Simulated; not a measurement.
# Stress against strain in SnSe

```xyz
2
Lattice="0.0000 3.0100 3.0100 3.0100 0.0000 3.0100 3.0100 3.0100 0.0000" Properties=species:S:1:pos:R:3 pbc="T T T"
Sn    0.0000    0.0000    0.0000
Se    3.0100    3.0100    3.0100
```

Atoms are numbered in the order listed.

The cell comes from COD entry 9008725, which wasn't checked; take it as a given geometry.

No spin–orbit coupling, which matters for the heavy atoms here.

The calculation used DFT, LDA, all-electron LAPW, scalar-relativistic.

Numerical set-up: a Γ-centred 9×9×9 k mesh, Fermi–Dirac smearing of 0.02 eV, basis error target 0.25 meV/atom, no spin polarisation.

The strain is applied along the Cartesian axes of the cell as listed (the other components stay zero). Fractional coordinates are held (clamped ions).

σ is the change of stress from the unstrained cell, whose pressure is -3.25 GPa (positive in compression); in σ tension is positive, so slopes are stress–strain coefficients at that pressure.

Only quantities that a quadratic follows smoothly over the whole series are listed; rougher ones are left out.

| εxx = εyy | σzz (GPa) | σxx (GPa) |
| --- | --- | --- |
| -0.0300 | -0.56 | -4.72 |
| -0.0200 | -0.36 | -2.94 |
| -0.0100 | -0.18 | -1.37 |
| 0.0000 | 0.00 | 0.00 |
| 0.0100 | 0.17 | 1.19 |
| 0.0300 | 0.51 | 3.09 |

Question: Fit the series and read off the stiffness at zero strain.

Answer: Least-squares fits y = p0 + p1 x + p2 x² to the rows give σzz (GPa): p1 = 17.7, p2 = -26; σxx (GPa): p1 = 130, p2 = -910. So 2 C12 = 18 GPa and C11 + C12 = 130 GPa.

Question: One run, at εxx = εyy = 0.0200, is withheld. Predict its row.

Answer: The fits give 0.34, 2.24; the run gave 0.35, 2.21.

Timing: 7 timed runs behind this (inputs of 2 atoms) needed 16 to 18 s of wall time each (median 17 s), on one thread of Intel Xeon Platinum 8375C (Ice Lake) or Intel Xeon Platinum 8488C (Sapphire Rapids). Launch command: `dft run input.yaml --threads 1 --pin off --max-ram 3072MiB --backend cpu --events-out ev --progress --plain --runs-dir out`. The hosts were shared with other jobs. The program was a development build.
